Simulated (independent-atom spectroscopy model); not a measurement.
Simulated for a thin specimen: atoms × partial cross section (first Born approximation, Dirac-Hartree-Slater continuum), single scattering, no white lines or giant resonances. Listed are K, p, d and f edges from 35 to 3200 eV; where a pair is split by more than 0.35 of the window only the lower edge is given, and overlap of windows is ignored. Conditions: 200 keV beam, collection semi-angle 20 mrad, window 100 eV.

Q: Every element of the compound shows at least one peak. Which elements are present, and in what ratio?

```
edge (eV)  relative intensity
       99               100.0
      532                 3.7
     1839                0.10
```

In this model the signal per atom, relative to the largest, is 1.00 for the peak at 99, 0.0186 for the peak at 532.

A: SiO₂. Assignments: 99 Si L2,3, 532 O K, 1839 Si K. Intensity over signal per atom gives Si 100.0/1.00 ≈ 100, O 3.7/0.0186 ≈ 200, in the ratio 1 : 2.
